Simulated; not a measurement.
**AcSe in the rocksalt structure**

Method: r²SCAN, scalar-relativistic; no spin polarisation; PAW, 600 eV, 10×10×10 k-mesh, Gaussian smearing of 0.05 eV. The datasets are the program's generated set soft_2.

```yaml
crystal:
  lattice:
    - [0.00000, 3.15739, 3.15739]
    - [3.15739, 0.00000, 3.15739]
    - [3.15739, 3.15739, 0.00000]
  atoms:
    - { symbol: Ac, position: [0.50000, 0.50000, 0.50000] }
    - { symbol: Se, position: [0.00000, 0.00000, 0.00000] }
```

The structure was built from a prototype; whether the compound forms in it isn't claimed.

Cell and atoms are those of this level's equilibrium.

Path: Γ–X–U | K–Γ–L–W–X, with Γ = (0.000, 0.000, 0.000), X = (0.500, 0.000, 0.500), U = (0.625, 0.250, 0.625), K = (0.375, 0.375, 0.750), L = (0.500, 0.500, 0.500), W = (0.500, 0.250, 0.750) in reciprocal vectors of the calculation's cell.

Problem. Is it a metal or an insulator, and if it has a gap, where are the band edges on this path?

Solution. A metal: bands cross the Fermi level.

Bands as a text map, energy in eV from the Fermi level (dashes), each leg drawn with the same width:
```
  4.71 |    *****************       ********************
  4.32 |   *********  **** *        **    **  **********
  3.93 |   *  **********   **      * *   *****   *******
  3.54 |  *  * *** ***    **      * * * *   **   *******
  3.14 |  *       ** ****   **   * *** ***** *****  **  
  2.75 |**  *  ***  **  *** * ***     **          ******
  2.36 |     **       **   *      ** *  *          *    
  1.96 |    **          ***  *           *        *     
  1.57 | ****             *****  ** * *****             
  1.18 |** *             *  * ***  *      **     *      
  0.79 |  *               ** *   **  *     ***  *       
  0.39 | *                 ****  * **        ****       
  0.00 |**--------------*---*******---------------------
 -0.39 |  *           **                         *      
 -0.79 |   *         *                            *     
 -1.18 |    *       *                              *    
 -1.57 |     *   ***                                **  
 -1.96 |      ***                                     **
 -2.36 |                                                
 -2.75 |                                                
 -3.14 |                                                
 -3.54 |                                                
 -3.93 |************       *******                ******
 -4.32 | *    *************  *   ***        ************
 -4.71 |  *          *  ** **     * *     ***     **    
 -5.11 |     *        *** * *      * *****   *****      
 -5.50 |   **            * *               **           
 -5.89 |                  *         **    *             
        Γ      X      UK       Γ       L       W       X
```

With 37 valence electrons in the calculation's cell and no magnetic order, the bands, two electrons each, can't all be full or empty: band theory demands a metal. A formal count (Ac³⁺, Se²⁻) leaves 1 electron a formula unit beyond the anions' closed shells. It goes into the bands above the anion p states, which fits the metal found.

No spin–orbit coupling, a notable omission for heavy elements. Spin polarisation wasn't tried.

A run of the r2SCAN single point behind this (2 atoms in its input) needed 54 s of wall time on 2 threads of Arm Neoverse N1. The command was `dft run input.yaml --threads 2 --pin off --max-ram 3072MiB --backend cpu --events-out ev --progress --plain --runs-dir out`. The host was shared, so the time is rough. The program was a development build.
